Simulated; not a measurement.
Starting cell, TiPbO3 (tetragonal-perovskite type, space group P4mm):

```yaml
crystal:
  lattice:
    - [3.83878, 0.00000, 0.00000]
    - [0.00000, 3.83878, 0.00000]
    - [0.00000, 0.00000, 4.78233]
  atoms:
    - { symbol: Ti, position: [0.50000, 0.50000, 0.48112] }
    - { symbol: Pb, position: [0.00000, 0.00000, 0.04010] }
    - { symbol: O, position: [0.50000, 0.50000, 0.84495] }
    - { symbol: O, position: [0.50000, 0.00000, 0.36991] }
    - { symbol: O, position: [0.00000, 0.50000, 0.36991] }
```

Two-dimensional scan of atom 4 (O, nearest neighbour Ti at 1.992 Å; its periodic images, 3.8 Å or more away, move with it): u runs along (1.000, 0.000, 0.000), v along (0.000, 0.000, 1.000) (Cartesian). Cell and other atoms are fixed.

All values below come from PBE (plane waves to 420 eV, PAW, scalar-relativistic). k mesh 7×7×6 (Γ-centred), Fermi-Dirac smearing 0.05 eV. Fu and Fv are the components of the force on the atom. Spin-orbit coupling is left out, though Pb is heavy. TiPbO3 is run without spin polarisation. TiPbO3 was relaxed with its symmetry unable to fall.

```json
[
 {"Fv (eV/Å)": "v = -0.300", "u = -0.300": "3.20", "u = -0.150": "2.38", "u = 0.000": "2.13", "u = 0.150": "2.38", "u = 0.300": "3.20"},
 {"Fv (eV/Å)": "v = -0.150", "u = -0.300": "1.71", "u = -0.150": "1.13", "u = 0.000": "0.95", "u = 0.150": "1.13", "u = 0.300": "1.71"},
 {"Fv (eV/Å)": "v = 0.000", "u = -0.300": "0.51", "u = -0.150": "0.12", "u = 0.000": "0.00", "u = 0.150": "0.12", "u = 0.300": "0.51"},
 {"Fv (eV/Å)": "v = 0.150", "u = -0.300": "…", "u = -0.150": "-0.66", "u = 0.000": "-0.74", "u = 0.150": "-0.66", "u = 0.300": "…"},
 {"Fv (eV/Å)": "v = 0.300", "u = -0.300": "…", "u = -0.150": "-1.25", "u = 0.000": "-1.31", "u = 0.150": "-1.25", "u = 0.300": "…"}
]
```

### Question
What belongs in the gaps?

### Answer

- v = 0.150, u = -0.300: -0.40
- v = 0.150, u = 0.300: -0.40
- v = 0.300, u = -0.300: -1.07
- v = 0.300, u = 0.300: -1.07

(A displaced cell: forces are minus the slopes of the energy, force constants its curvatures, and phonons follow from these.)
